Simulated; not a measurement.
The relaxed structure here is a generated cell of GaAs: the first start was made by placing the elements on the sites of a structure type, and the end was not matched to a known phase here, so it may be hypothetical. Known forms of GaAs include space group No. 216.

The end point of a relaxation of GaAs. The numbers are results of PBEsol (plane waves to 420 eV, PAW, scalar-relativistic), not measurements.

```xyz
4
Lattice="2.6659 -2.7114 0.0000 2.6659 2.7114 0.0000 0.0000 0.0000 5.3930" Properties=species:S:1:pos:R:3 pbc="T T T"
Ga     2.6659    -1.3668     2.6965
Ga     2.6659     1.3668     2.6965
As     2.6659    -1.2189     0.0000
As     2.6659     1.2189     0.0000
```

Determine the symmetry and give the standard cell with its independent sites.

Space group Cmmm (No. 65); a = 5.3318 Å, b = 5.4227 Å, c = 5.3930 Å, α = 90.00°, β = 90.00°, γ = 90.00°

```csv
atom,site,symmetry,x,y,z
Ga,4j,m2m,0.5000,0.2520,0.5000
As,4i,m2m,0.0000,0.2752,0.0000
```

Give the shortest distances between elements (the closest pairs, up to four, under 3.6 Å).

As–As 2.44 Å; Ga–Ga 2.67 Å; As–Ga 2.70 Å.

* **Volume per atom**: 19.49 Å³
* **Band gap**: no gap (metallic)
* **Density of states at the Fermi level**: about 0.43 states/eV/atom (0.05 eV Fermi–Dirac broadening, 12×12×9 k-mesh)

No spin polarisation in the result.

The run could not lose the symmetry of its start: the end is stationary, and may be a saddle point rather than a minimum.

It was reached from a disturbed copy of a P4/mmm (No. 123) cell, against which it lies -0.01 eV/atom. That is no more than the P4/mmm cell's own energy shifts between k-meshes, so the order of the two is not settled.
